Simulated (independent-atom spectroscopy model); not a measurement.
**La₃AuI₃: photoelectron survey**

Material: La₃AuI₃, density 6.244 g/cm³ (from a DFT-relaxed cell). Peak areas are calculated for a homogeneous solid (computed cross sections, dipole angular factors, TPP-2M paths, tabulated binding energies of the elements, no chemical shifts). The TPP-2M gap parameter is set to 0, which shortens the paths if the solid is an insulator. At this photon energy non-dipole terms are ignored and TPP-2M is extrapolated. Listed are full shells bound by more than 14 eV, with kinetic energy above 150 eV and area above 1 % of the strongest (a doublet is listed only if both partners pass the cuts on binding and kinetic energy, and then whole if its stronger partner passes 1 %); Auger lines and the 2s levels of N, O and F are left out, and shallow levels are bands in real solids.

Input settings:

```yaml
task: "xps"
elements: ["La", "Au", "I"]
counts: [3, 1, 3]
density: 6.244   # g/cm^3
photon_energy: 5414.7   # eV
source_analyser_angle: 90   # deg
valence_electrons: 59
tpp_gap_parameter: 0.0   # eV
```

Conditions: photon energy 5414.7 eV, 90° between source and analyser.

| binding energy (eV) | assignment | relative intensity |
| --- | --- | --- |
| 16.8 | La 5p3/2 | 2.6 |
| 19.3 | La 5p1/2 | 1.5 |
| 34.3 | La 5s | 2.0 |
| 48.9 | I 4d5/2 | 3.9 |
| 50.6 | I 4d3/2 | 2.8 |
| 57.2 | Au 5p3/2 | 3.0 |
| 74.2 | Au 5p1/2 | 1.7 |
| 83.9 | Au 4f7/2 | 2.5 |
| 87.6 | Au 4f5/2 | 2.0 |
| 102.5 | La 4d5/2 | 7.1 |
| 105.3 | La 4d3/2 | 5.2 |
| 107.2 | Au 5s | 1.6 |
| 123.0 | I 4p | 18.2 |
| 186.0 | I 4s | 8.0 |
| 196.0 | La 4p3/2 | 16.6 |
| 205.8 | La 4p1/2 | 9.1 |
| 274.7 | La 4s | 10.2 |
| 335.1 | Au 4d5/2 | 15.0 |
| 353.2 | Au 4d3/2 | 11.4 |
| 546.3 | Au 4p3/2 | 16.5 |
| 619.3 | I 3d5/2 | 23.2 |
| 630.8 | I 3d3/2 | 16.8 |
| 642.7 | Au 4p1/2 | 8.5 |
| 762.1 | Au 4s | 7.0 |
| 836.0 | La 3d5/2 | 35.5 |
| 853.0 | La 3d3/2 | 25.9 |
| 875.0 | I 3p3/2 | 54.4 |
| 931.0 | I 3p1/2 | 29.6 |
| 1072.0 | I 3s | 30.9 |
| 1128.0 | La 3p3/2 | 68.1 |
| 1209.0 | La 3p1/2 | 36.7 |
| 1362.0 | La 3s | 34.8 |
| 2206.0 | Au 3d5/2 | 57.0 |
| 2291.0 | Au 3d3/2 | 41.5 |
| 2743.0 | Au 3p3/2 | 41.6 |
| 3148.0 | Au 3p1/2 | 17.8 |
| 3425.0 | Au 3s | 11.8 |
| 4557.0 | I 2p3/2 | 100.0 |
| 4852.0 | I 2p1/2 | 40.2 |
| 5188.0 | I 2s | 14.9 |
